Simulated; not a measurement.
Starting cell, hypothetical Pt (simple cubic):

```
Pt
1.0
    5.24811     0.00000     0.00000
    0.00000     2.62406     0.00000
    0.00000     0.00000     2.62406
Pt
2
Direct
  0.00000   0.00000   0.00000
  0.50000   0.00000   0.00000
```

The atoms are displaced by Q × the pattern below (from a DFPT mode at X = (0.5, 0.0, 0.0), largest move 1; Q in Å), at fixed cell. (q is in reciprocal vectors of the primitive cell; the cell shown is doubled to hold the pattern.)

| atom | x | y | z |
|---|---|---|---|
| Pt1 | 1.000 | 0.000 | 0.000 |
| Pt2 | -1.000 | 0.000 | 0.000 |

These are PBE (plane waves to 420 eV, PAW, scalar-relativistic) values and carry that method's errors. k mesh 9×18×18 (Γ-centred), Fermi-Dirac smearing 0.05 eV. Energies are smeared free energies. With partly filled bands, energies and forces of such displacements shift with the k mesh and the smearing. Pt is run without spin polarisation. Pt was placed on the given prototype; in this space group it isn't among the measured cells at hand, so it is a hypothetical phase, unless it forms under other conditions; the measured ambient cells at hand have space group No. 225. Pt was relaxed with its symmetry unable to fall. Spin-orbit coupling is left out, though Pt is heavy. ΔE is measured from the undisplaced structure. The last digit holds for this mesh only.

```tsv
Q (Å)	ΔE (meV/cell)
-0.2800	2815.8
-0.2333	1684.1
-0.1867	950.5
-0.1400	484.9
-0.0933	withheld
-0.0467	48.0
0.0000	0.0
0.0467	48.0
0.0933	withheld
0.1400	484.9
0.1867	950.5
0.2333	1684.1
0.2800	2815.8
```

Question: Fit an even polynomial form (powers 2, 4, 6) to the given rows and predict ΔE at Q = -0.0933.

Answer: Least squares on the 11 given rows: ΔE = (21740)·Q² + (142000)·Q⁴ + (495900)·Q⁶, in meV/cell with Q in Å; root-mean-square residual 0.45 meV/cell. At -0.0933 the fit gives 200.3 meV/cell; the calculation gives 200.7 meV/cell, so the interpolation is off by -0.4 (-0.2 %). The quadratic term alone would give 189.2 meV/cell.

(For displaced atoms, the force is minus the slope of the energy, and its curvature is a force constant, which sets phonon frequencies.)
